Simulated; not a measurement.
Input file for the program:

Input:
```yaml
crystal:
  lattice:
    - [3.1606358362, 0.0, 0.0]
    - [-1.5803179181, 2.710090026, 0.0]
    - [0.0, 0.0, 38.0]
  periodic: [true, true, false]
  atoms:
    - { symbol: Cl, position: [0.0, 0.0, 0.4205491497] }
    - { symbol: Mo, position: [0.6666666667, 0.3333333333, 0.4697027722] }
    - { symbol: C, position: [0.0, 0.0, 0.5] }
    - { symbol: Mo, position: [0.3333333333, 0.6666666667, 0.5302972278] }
    - { symbol: Cl, position: [0.0, 0.0, 0.5794508503] }
kpoints:
  mp_grid: { grid: [24, 24, 1] }
basis: { xc_grid: 2 }
hamiltonian:
  xc: pbe
  pseudopotentials: { kind: paw }
scf:
  occupations: { method: gaussian, width: 0.05 }
relax:
  f_tol: 0.005
  max_steps: 150
output:
  eigenvalues: true
  stress: true
  write_potential: true
  volumetric_format: []
```

Output (shortened):

```
WARN output.stress: scf.convergence.dr2_threshold = 2.5e-8 eV (the default of a walk held to its f_tol) is looser than the 5e-10 eV advised for a printed …
Pseudopotential: Cl, paw, valence charge 7
Pseudopotential: Mo, paw, valence charge 14
Pseudopotential: C, paw, valence charge 4
Functional definition: PBE
Crystal: 5 atoms, lattice volume = 325.493 Å³
Basis set: ecut = 420 eV, 6287 PW (Γ), exchange–correlation on 48×48×512 points (8 copies of the dense FFT grid, shifted against one another)
Bands: 28, of which v1, the nominal top of the filled ones, is band 23 counted from 1 (22 counted from 0)
Symmetry: 4 space group operations
Space group: C2/m (ITA 12), of the structure as read, at distance tolerance 6.9e-5 Å
k-points: 157 of 576
SCF iter   1: F=—  HF=-12323.663451 eV  |F-HF|=—  |Δ(HF+E_count)|=         —  Δρ=4.37e-3  dr2=2.99e-1  ethr=1.77e-3  ⟨swp⟩=14.5  Hψ=34361  notcnv=0
preconditioner: auto → LDOS
SCF iter   2: F=—  HF=-12323.643108 eV  |F-HF|=—  |Δ(HF+E_count)|=   2.03e-2  Δρ=2.59e-3  dr2=5.81e-2  ethr=6.49e-4  ⟨swp⟩=3.1  Hψ=9742  notcnv=0  defer=129
SCF iter   3: F=—  HF=-12323.630794 eV  |F-HF|=—  |Δ(HF+E_count)|=   1.23e-2  Δρ=1.15e-3  dr2=1.01e-2  ethr=1.26e-4  ⟨swp⟩=3.7  Hψ=10526  notcnv=0  defer=129
SCF iter   4: F=—  HF=-12323.628566 eV  |F-HF|=—  |Δ(HF+E_count)|=   2.23e-3  Δρ=2.21e-4  dr2=2.83e-4  ethr=2.20e-5  ⟨swp⟩=3.1  Hψ=8202  notcnv=0  defer=129
SCF iter   5: F=—  HF=-12323.628598 eV  |F-HF|=—  |Δ(HF+E_count)|=   3.22e-5  Δρ=8.68e-5  dr2=2.88e-5  ethr=6.16e-7  ⟨swp⟩=3.4  Hψ=10412  notcnv=0  defer=129
SCF iter   6: F=—  HF=-12323.628599 eV  |F-HF|=—  |Δ(HF+E_count)|=   9.99e-7  Δρ=2.13e-5  dr2=7.89e-7  ethr=6.27e-8  ⟨swp⟩=3.3  Hψ=8755  notcnv=0  defer=129
iter 7 did not close the SCF: its close was put off until two iterations running show no level that it waits for move by more than its bar …
SCF iter   7: F=-12323.628602 eV  HF=-12323.628602 eV  |F-HF|=3.02e-7  |Δ(HF+E_count)|=   2.34e-6  Δρ=5.64e-6  dr2=7.34e-8  ethr=1.36e-9  ⟨swp⟩=25.3  Hψ=58762  notcnv=0
iter 8 did not close the SCF: its close was put off until two iterations running show no level that it waits for move by more than its bar …
SCF iter   8: F=-12323.628602 eV  HF=-12323.628602 eV  |F-HF|=2.84e-8  |Δ(HF+E_count)|=   3.06e-7  Δρ=1.29e-6  dr2=3.75e-9  ethr=1.59e-10  ⟨swp⟩=12.1  Hψ=43094  notcnv=0
SCF iter   9: F=-12323.628602 eV  HF=-12323.628602 eV  |F-HF|=7.91e-9  |Δ(HF+E_count)|=   2.18e-8  Δρ=3.27e-7  dr2=2.66e-10  ethr=8.15e-12  ⟨swp⟩=10.9  Hψ=40084  notcnv=0
SCF 1 converged in 9 iterations: F = -12323.628602 eV  dr2 = 2.66e-10
relax step   1: F+E_penalty+E_count = -12323.62860212 eV  Δ(F+E_penalty+E_count) = +0.000e0 eV  max|allowed force component| = 1.061e-1 eV/Å  Δτ_max = 0.0000 Å  (9 SCF iters, dr2 threshold 6.25e-7 eV, accepted)
Crystal: 5 atoms, lattice volume = 325.493 Å³
iter 1 solved again at ethr=4.65e-6 eV; its pass at ethr=3.10e-3 eV (dr2=2.14e-3 eV) is discarded
SCF iter   1: F=—  HF=-12323.629350 eV  |F-HF|=—  |Δ(HF+E_count)|=         —  Δρ=7.45e-4  dr2=2.06e-3  ethr=4.65e-6  ⟨swp⟩=3.1  Hψ=16560  notcnv=0  defer=129
preconditioner: auto → LDOS
SCF iter   2: F=—  HF=-12323.629258 eV  |F-HF|=—  |Δ(HF+E_count)|=   9.24e-5  Δρ=4.89e-4  dr2=1.16e-3  ethr=4.47e-6  ⟨swp⟩=2.9  Hψ=7833  notcnv=0  defer=129
SCF iter   3: F=—  HF=-12323.629050 eV  |F-HF|=—  |Δ(HF+E_count)|=   2.08e-4  Δρ=1.21e-4  dr2=8.95e-5  ethr=2.53e-6  ⟨swp⟩=2.5  Hψ=7302  notcnv=0  defer=129
SCF iter   4: F=—  HF=-12323.629058 eV  |F-HF|=—  |Δ(HF+E_count)|=   8.11e-6  Δρ=2.09e-5  dr2=1.44e-6  ethr=1.95e-7  ⟨swp⟩=3.6  Hψ=9365  notcnv=0  defer=129
SCF iter   5: F=-12323.629059 eV  HF=-12323.629059 eV  |F-HF|=2.49e-8  |Δ(HF+E_count)|=   1.32e-6  Δρ=8.26e-6  dr2=2.83e-7  ethr=1.53e-9  ⟨swp⟩=24.8  Hψ=59068  notcnv=0
SCF 2 converged in 5 iterations: F = -12323.629059 eV  dr2 = 2.83e-7
relax step   2: F+E_penalty+E_count = -12323.62905935 eV  Δ(F+E_penalty+E_count) = -4.572e-4 eV  max|allowed force component| = 5.465e-2 eV/Å  Δτ_max = 0.0161 Å  (5 SCF iters, dr2 threshold 7.04e-7 eV, accepted)
Crystal: 5 atoms, lattice volume = 325.493 Å³
SCF iter   1: F=—  HF=-12323.629687 eV  |F-HF|=—  |Δ(HF+E_count)|=         —  Δρ=3.13e-4  dr2=4.54e-4  ethr=8.12e-6  ⟨swp⟩=2.5  Hψ=10251  notcnv=0  defer=130
preconditioner: auto → LDOS
SCF iter   2: F=—  HF=-12323.629644 eV  |F-HF|=—  |Δ(HF+E_count)|=   4.25e-5  Δρ=2.11e-4  dr2=2.37e-4  ethr=9.87e-7  ⟨swp⟩=4.0  Hψ=11426  notcnv=0  defer=130
SCF iter   3: F=—  HF=-12323.629605 eV  |F-HF|=—  |Δ(HF+E_count)|=   3.92e-5  Δρ=5.15e-5  dr2=1.76e-5  ethr=5.15e-7  ⟨swp⟩=2.3  Hψ=6763  notcnv=0  defer=130
SCF iter   4: F=—  HF=-12323.629612 eV  |F-HF|=—  |Δ(HF+E_count)|=   7.38e-6  Δρ=8.36e-6  dr2=1.93e-7  ethr=3.83e-8  ⟨swp⟩=4.0  Hψ=9905  notcnv=0  defer=130
SCF iter   5: F=-12323.629613 eV  HF=-12323.629613 eV  |F-HF|=3.00e-8  |Δ(HF+E_count)|=   3.84e-7  Δρ=3.22e-6  dr2=4.68e-8  ethr=4.06e-10  ⟨swp⟩=22.6  Hψ=55424  notcnv=0
SCF 3 converged in 5 iterations: F = -12323.629613 eV  dr2 = 4.68e-8
relax step   3: F+E_penalty+E_count = -12323.62961291 eV  Δ(F+E_penalty+E_count) = -5.536e-4 eV  max|allowed force component| = 5.960e-3 eV/Å  Δτ_max = 0.0070 Å  (5 SCF iters, dr2 threshold 1.87e-7 eV, accepted)
Crystal: 5 atoms, lattice volume = 325.493 Å³
SCF iter   1: F=—  HF=-12323.629622 eV  |F-HF|=—  |Δ(HF+E_count)|=         —  Δρ=6.95e-5  dr2=1.40e-5  ethr=1.46e-6  ⟨swp⟩=2.0  Hψ=8768  notcnv=0
preconditioner: auto → LDOS
SCF iter   2: F=—  HF=-12323.629634 eV  |F-HF|=—  |Δ(HF+E_count)|=   1.22e-5  Δρ=2.39e-5  dr2=2.49e-6  ethr=3.05e-8  ⟨swp⟩=4.8  Hψ=13411  notcnv=0
SCF iter   3: F=—  HF=-12323.629634 eV  |F-HF|=—  |Δ(HF+E_count)|=   2.78e-7  Δρ=8.43e-6  dr2=4.71e-7  ethr=5.41e-9  ⟨swp⟩=3.3  Hψ=9564  notcnv=0
SCF iter   4: F=-12323.629634 eV  HF=-12323.629634 eV  |F-HF|=4.35e-10  |Δ(HF+E_count)|=   3.83e-8  Δρ=2.48e-6  dr2=1.99e-8  ethr=5.43e-11  ⟨swp⟩=18.7  Hψ=56441  notcnv=0
SCF 4 converged in 4 iterations: F = -12323.629634 eV  dr2 = 1.99e-8
relax step   4: F+E_penalty+E_count = -12323.62963397 eV  Δ(F+E_penalty+E_count) = -2.106e-5 eV  max|allowed force component| = 3.203e-4 eV/Å  Δτ_max = 0.0031 Å  (4 SCF iters, accepted)
the relaxation is at rest under the 4 symmetry operations that the run kept from its start: a minimum is not shown …
SCF converged after 4 iterations
Stability not checked: this state was not tested for a lower state beside it, because too few of the mixer's solves of this state at the end of the SCF gave a …
Free energy (F): -12323.629634 eV
Harris-Foulkes:  -12323.629634 eV  (|F-HF|=4.35e-10)
Internal energy: -12323.626876 eV  (E = F + TS)
E sigma→0 (E₀):  -12323.628255 eV
Entropy (-TS):   -0.002758 eV (-0.552 meV/atom)
Fermi energy:    -4.811326 eV
--- Per-component energies (eV) ---
  E_band       = -1090.633742
  E_kinetic    = 1293.993529
  E_local      = -164725.154027  (includes V_loc(G=0)·N_el)
  E_nonlocal   = 369.721321
  E_hartree    = 81509.762827
  E_xc         = -629.256651
  E_vxc        = -761.790728  (∫ρ·V_xc dr)
  E_paw        = -7819.452147  (= ΣΔE_a)
  E_vpaw       = -286.931321  (= ΣTr[D̂ρ^β])
  E_aug_tail   = 0.000254  (compensation charges beyond the density's cutoff)
  E_ewald      = 77676.758019
  E_smearing   = -0.002758  (= −TS)
  E_closure    = 0.000000  (closes the sum)
  Σ components = -12323.629634   (vs F -12323.629634, Δ=0.00e0)
  [band-id]    e_kinetic+e_local+e_nonlocal+2·e_hartree+e_vxc+e_vpaw+e_augmentation_tail = -1090.635319   (vs E_band -1090.633742, Δ=-1.58e-3)
--- Forces (eV/Å), atoms counted from 1 ---
  atom   1  Cl     0.00000000     0.00032029    -0.00011546
  atom   2  Mo     0.00000000    -0.00025727     0.00016209
  atom   3  C      0.00000000     0.00000000     0.00000000
  atom   4  Mo     0.00000000     0.00025727    -0.00016209
  atom   5  Cl     0.00000000    -0.00032029     0.00011546
  max |Σ_I F_I| component: 0.00e0 eV/Å
--- 2D stress c σ (N/m, compression-positive) ---
       -2.237551       0.000000       0.000000
        0.000000      -0.559254       0.000000
        0.000000       0.000000       0.000000
  P = ½ c Tr σ = -1.3984 N/m
--- Band table (eV; the first three rows and the last of 157) ---
  k-point 0: bands = ["-66.6509", "-66.5689", "-41.0697", "-40.5700", "-40.5352", "-40.5248", "-40.4581", "-40.4487", "-22.0870", "-22.0177", "-17.4031", "-12.5627", "-10.2983", "-10.0928", "-10.0159", "-9.3425", "-8.2521", "-8.1628", "-7.6565", "-7.5893", …
  k-point 1: bands = ["-66.6499", "-66.5684", "-41.0675", "-40.5779", "-40.5381", "-40.5254", "-40.4588", "-40.4549", "-22.0697", "-22.0024", "-17.3874", "-12.5266", "-10.3419", "-10.0772", "-10.0147", "-9.3475", "-8.2541", "-8.2173", "-7.6999", "-7.6956", …
  k-point 2: bands = ["-66.6467", "-66.5671", "-41.0610", "-40.6007", "-40.5464", "-40.5277", "-40.4726", "-40.4608", "-22.0187", "-21.9570", "-17.3421", "-12.4214", "-10.4507", "-10.0342", "-10.0285", "-9.3616", "-8.3779", "-8.2641", "-7.9758", "-7.7968", …
  k-point 156: bands = ["-66.5807", "-66.5529", "-40.9813", "-40.8992", "-40.8162", "-40.6387", "-40.6041", "-40.5479", "-20.9860", "-20.9853", "-16.6708", "-11.4157", "-11.3884", "-10.8967", "-10.8465", "-10.2459", "-9.9760", "-9.4455", "-9.3446", "-8.6265", …
--- Relaxed structure (4 steps of the walk, 4 accepted, 0 SCFs on fresh bases) ---
  F+E_penalty+E_count = -12323.62963397 eV   max|allowed force component| = 3.203e-4 eV/Å
  cell:  # Å, volume = 325.4931 Å³
    - [3.1606358362, 0.0, 0.0]
    - [-1.5803179181, 2.710090026, 0.0]
    - [0.0, 0.0, 38.0]
  atoms:
    - { symbol: Cl, position: [0.0014782221371593925, 0.002956444274318785, 0.4207514692828479] }
    - { symbol: Mo, position: [0.6669119843817288, 0.3338239687634574, 0.4698589246064403] }
    - { symbol: C, position: [0.0, 0.0, 0.5] }
    - { symbol: Mo, position: [0.3330880156182713, 0.6661760312365426, 0.5301410753935597] }
    - { symbol: Cl, position: [-0.0014782221371593925, -0.002956444274318785, 0.579248530717152] }
```

Cost: around 6 core-minutes (rough) on shared cores.

This run is a variant of the relaxed cell: strain +1 % along x, +0 % along y, atoms relaxed.

The layer was typed in or built on a layer type; whether it exists free-standing was not checked. The strained cell keeps its size and symmetry.

Potentials: the later of the program's two PAW sets.

The program is a plane-wave DFT code.
